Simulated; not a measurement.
Formation energies at 0 K from plane-wave PAW r²SCAN, against the elements in the same set-up, with no fitted corrections:

```json
[
 {"phase": "Ge2Mo, Pnma (Ge on 4c, Ge on 4c, Mo on 4c)", "ΔH_f (eV/atom)": "-0.147"},
 {"phase": "Ge3Mo5, I4/mcm (Ge on 4a, Ge on 8h, Mo on 16k, Mo on 4b)", "ΔH_f (eV/atom)": "-0.109"}
]
```

**Question.** Is GeMo, rock salt stable against these phases and the elements? Estimate its formation energy too.

**Answer.** Its ΔH_f is 0.482 eV/atom. The lowest competing mixture is 0.57 Ge3Mo5 + 0.43 Ge2Mo (fractions of atoms) at -0.125 eV/atom, so it lies far above it and would decompose. The full set behind this holds at least three quarters of the ordered compounds of these elements in the selection from the Crystallography Open Database that was checked; others could change the result.

Constructed cells (a structure type filled with these elements, in neither database checked): GeMo, rock salt. Standing as an ambient phase not checked: Ge2Mo, Pnma (Ge on 4c, Ge on 4c, Mo on 4c); Ge3Mo5, I4/mcm (Ge on 4a, Ge on 8h, Mo on 16k, Mo on 4b). Unstable at this level: GeMo, rock salt. All cells were relaxed under the symmetry of their starts (and spin orders); stability against distortions was not tested throughout. Rows with no word on spin ran without spin polarisation. Spin–orbit coupling is left out wherever it is not named.

Potentials: the later of the program's two PAW sets.

Formation energies count from the lowest solids of the elements computed at the same level, not from gases.
